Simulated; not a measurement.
## How far is this PbS from the hull?

Theory: DFT PBE, scalar-relativistic, plane waves, PAW. Settings: cutoff 420 eV, Γ-centred meshes spaced at most about 0.3 Å⁻¹, and about 0.25 Å⁻¹ or finer for metals (2π included), Gaussian smearing. No spin polarisation.

Energies over the elements count from the elements' standard structures at the same level, with no fitted energy shifts.

All energies are static (0 K, no zero-point motion). Spin–orbit coupling, which can matter for Pb, is left out. The reference form of S is held partly by dispersion forces, which this level lacks.

The competitors are the elements and 2 reference phases of this chemical system (from databases or known types: PbS, PbS2), relaxed at the same level; other known phases may be missing.

The candidate was reached from: 6-connected net, two elements alternating.

```
CELL_PARAMETERS angstrom
4.15508 0.00000 0.00000
-2.07754 3.59840 0.00000
0.00000 0.00000 7.36147
ATOMIC_POSITIONS crystal
Pb 0.00000 0.00000 0.50000
Pb 0.00000 0.00000 0.00000
S 0.66667 0.33333 0.25000
S 0.33333 0.66667 0.75000
```

Question: Is it stable, and against what?

Answer: Not the lowest form: another structure of the same formula lies lower. Its formation energy is -0.489 eV/atom. The lowest competing phase at this composition is this:

```json
{"phase": "PbS", "space group": "Fm-3m (No. 225)", "source": "COD", "share of atoms": "1.0000", "ΔE_f (eV/atom)": "-0.550"}
```

The candidate lies 61 meV/atom above this phase (60 meV/atom from unrounded values). The guess has relaxed into a known cell: it matches a Materials Project cell. Checks: imaginary modes on a 2×2×1 q mesh (to 66i cm⁻¹). So it is a saddle point, neither stable nor metastable. It has the nickel arsenide type.
